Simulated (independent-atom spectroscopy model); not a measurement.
## X-ray fluorescence of LiH₄IO₂

Material: LiH₄IO₂, density 2.672 g/cm³ (from a cell in the Crystallography Open Database). Calculated with the Sherman equation for a thick sample under monochromatic light: primary fluorescence only, ideal detector. Only a fixed set of main lines is modelled (Kα, Kβ; from Sc Lℓ, Lη, Lα, Lβ1-4,6,15, Lγ1-3; from Gd Mα and Mβ, which are rough), and Siegbahn partners within 80 eV are merged at their weighted mean. Lines under 1 keV or 0.3 % are left out.

Conditions: 17.479 keV photons, incidence 60°, take-off 40° from the surface.

```tsv
energy (keV)	assignment	relative intensity	depth (μm)
3.485	I Lℓ	2.8	5.6
3.780	I Lη	1.5	6.8
3.936	I Lα1,2	100.0	7.5
4.221	I Lβ1	68.5	8.9
4.292	I Lβ3,4	48.3	9.2
4.371	I Lβ6	1.0	9.7
4.508	I Lβ2,15	19.3	10
4.803	I Lγ1	4.9	4.5
5.065	I Lγ2,3	4.2	3.8
```

The depth is the 1/e sampling depth of each line in this geometry.

No peak is listed for Li, H, O: its lines are not excited, lie outside the range or fall under the cut.
